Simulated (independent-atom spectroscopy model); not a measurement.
Calculated for a thin film: kinematic factor at the mean atomic weight, Rutherford cross section in the laboratory frame with L'Ecuyer screening, area = atoms × cross section. Energy loss, isotope splitting and nuclear resonances are left out, resolution is ideal, and atoms about as light as the ion give no peak. Conditions: 2 MeV ⁴He ions, scattering angle 170°.

Question: Which composition gives this spectrum?

```csv
energy (keV),relative intensity
725,5.2
1330,9.3
1799,100.0
1841,76.8
```

In this model the signal per atom, relative to the largest, is 0.00966 for the peak at 725, 0.0605 for the peak at 1330, 0.651 for the peak at 1799, 1.00 for the peak at 1841.

A. K₂Sm₄IrO₅
B. K₂Sm₃IrO₇
C. K₂Sm₂IrO₇
D. K₂Sm₂Ir₃O₈

Answer: C. Assignments: 725 O, 1330 K, 1799 Sm, 1841 Ir. Intensity over signal per atom gives O 5.2/0.00966 ≈ 540, K 9.3/0.0605 ≈ 150, Sm 100.0/0.651 ≈ 150, Ir 76.8/1.00 ≈ 77, in the ratio 7 : 2 : 2 : 1.
